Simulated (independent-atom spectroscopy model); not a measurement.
**Electron backscattering and penetration of Zn₈Ag₅**

Material: Zn₈Ag₅, density 8.79 g/cm³ (from a DFT-relaxed cell). Monte Carlo simulation with 6000 electron tracks, free-atom Dirac elastic cross sections and the Joy-Luo stopping power; no straggling, secondaries or channelling.

Input settings:

```yaml
task: "sem"
elements: ["Zn", "Ag"]
counts: [8, 5]
density: 8.79   # g/cm^3
beam_energy: [2, 20, 30]   # keV
tilt: 60   # deg
```

Beam tilt 60° from the normal.

| beam (keV) | backscatter coefficient | mean exit energy / beam energy | depth holding 99 % of tracks (nm) | median deposition depth (nm) | radius holding 90 % of exits (nm) |
| --- | --- | --- | --- | --- | --- |
| 2 | 0.51 | 0.74 | 27 | 6.1 | 17 |
| 20 | 0.55 | 0.79 | 940 | 250 | 570 |
| 30 | 0.54 | 0.80 | 1900 | 500 | 1100 |

Run: 1.1 s of CPU time on 1 thread of Intel(R) Xeon(R) Processor @ 2.60GHz (shared host), peak memory 0.87 GiB.
